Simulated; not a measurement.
BRh:
```cif
data_B2Rh2
_chemical_formula_sum 'B2 Rh2'
_space_group_name_H-M_alt 'P 1'
_space_group_IT_number 1
_cell_length_a 3.35938
_cell_length_b 3.35938
_cell_length_c 4.13274
_cell_angle_alpha 90.000
_cell_angle_beta 90.000
_cell_angle_gamma 120.000
loop_
_space_group_symop_operation_xyz
  'x, y, z'
loop_
_atom_site_label
_atom_site_type_symbol
_atom_site_fract_x
_atom_site_fract_y
_atom_site_fract_z
_atom_site_occupancy
B1 B 0.00000 0.00000 0.00000 1
B2 B 0.00000 0.00000 0.50000 1
Rh1 Rh 0.66667 0.33333 0.75000 1
Rh2 Rh 0.33333 0.66667 0.25000 1
```

Relaxed with r²SCAN.

### Question
Decompose the optical modes at the zone centre into irreducible representations, and say which are infrared and Raman allowed.

### Answer
Point group 6/mmm: Γ_opt = A2u + B1g + B2u + E1u + E2g + E2u. Infrared: A2u, E1u. Raman: E2g.

### Question
Assign frequencies (DFPT, the unnamed program at the r²SCAN level (PAW)).

### Answer
E2g 211, A2u 278, B1g 281, E2u 446, E1u 502, B2u 566 cm⁻¹.

Subscripts of B labels follow the axes of the standard setting.

Space group P6_3/mmc (NiAs type). The first step of the workflow began from a Materials Project structure, measured or hypothetical; the Crystallography Open Database copy checked does not list it. Its standing as an ambient phase is unchecked. The cell was relaxed with r²SCAN under the symmetry of its start; whether a distortion lowers the energy is not shown. No spin polarisation was allowed. As this level gives no gap, phonon frequencies hold no LO–TO term and depend on the k-mesh and smearing (Fermi–Dirac, 0.1 eV here).

Potentials: the later of the program's two PAW sets.
